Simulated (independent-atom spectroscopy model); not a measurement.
Calculated: specular X-ray reflectivity by Parratt recursion with Névot-Croce roughness and Henke factors; no beam divergence or background; θ is the grazing angle of incidence, not 2θ. Photon energy 17479.3 eV (λ = 0.7093 Å).

**Question.** A film of LiNbO₃ lies on Si (density 2.33 g/cm³, roughness 0.87 nm). What thickness, density and surface roughness give this curve?

(θ (°), log₁₀ R): (0.070, -0.01), (0.090, -0.01), (0.110, -0.02), (0.130, -0.18), (0.150, -1.31), (0.170, -1.17), (0.190, -2.17), (0.210, -1.77), (0.230, -2.05), (0.250, -2.78), (0.270, -2.38), (0.290, -2.57), (0.310, -3.26), (0.330, -2.94), (0.350, -2.96), (0.370, -3.56), (0.390, -3.53), (0.410, -3.35), (0.430, -3.74), (0.450, -4.13), (0.470, -3.80), (0.490, -3.95), (0.510, -4.52), (0.530, -4.33), (0.550, -4.25), (0.570, -4.66), (0.590, -4.91), (0.610, -4.65), (0.630, -4.83), (0.650, -5.33), (0.670, -5.15), (0.690, -5.11), (0.710, -5.52), (0.730, -5.71), (0.750, -5.51), (0.770, -5.70), (0.790, -6.15), (0.810, -6.02), (0.830, -6.00), (0.850, -6.37)

**Answer.** The curve was made with thickness 28.6 nm, density 4.06 g/cm³ and roughness 0.78 nm. In a fit the fringe spacing fixes the thickness, the fringe contrast, and the critical angle where the film's is the higher one, the density, and the decay at high angle the roughness. Three successive clear minima on this grid, from 0.65° to 0.79°, give λ/(2Δsin θ) ≈ 29 nm without a refraction correction.
